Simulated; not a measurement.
In LDA (plane waves, PAW), AlN in the rock salt structure (Fm-3m) relaxes to a = 4.011 Å. Al has 6 nearest neighbours from 2.01 Å (octahedral); N has 6 nearest neighbours from 2.01 Å (octahedral). Its formation energy from the elements is -1.57 eV/atom, with no fitted shifts.

The Kohn–Sham gap is 4.71 eV (indirect). The valence maximum lies at Γ and the conduction minimum at X (3 equivalent valleys). The electron mass is 0.34, 0.34, 0.59 mₑ (principal values).

An equation-of-state fit gives a bulk modulus of 277 GPa. The relaxed-ion elastic constants in GPa are C11 = 482, C12 = 175, C44 = 326. The elastic constants imply a Debye temperature near 1230 K. Perturbation theory gives ε∞ = 5.04. Letting the ions move raises it to ε0 = 17.7. Born charges are Al +2.95, N -2.95 e. The phonon dispersion is stable (no imaginary branch). Without the LO–TO term the highest mode at Γ lies at 59.2 meV.

This is a known high-pressure phase of the composition, computed here at zero pressure and temperature. The cell was relaxed with LDA under the symmetry of its start. The references are the lowest solids computed at this level, not always the standard phases (solids in place of the gases).

Potentials: the later of the program's two PAW sets.
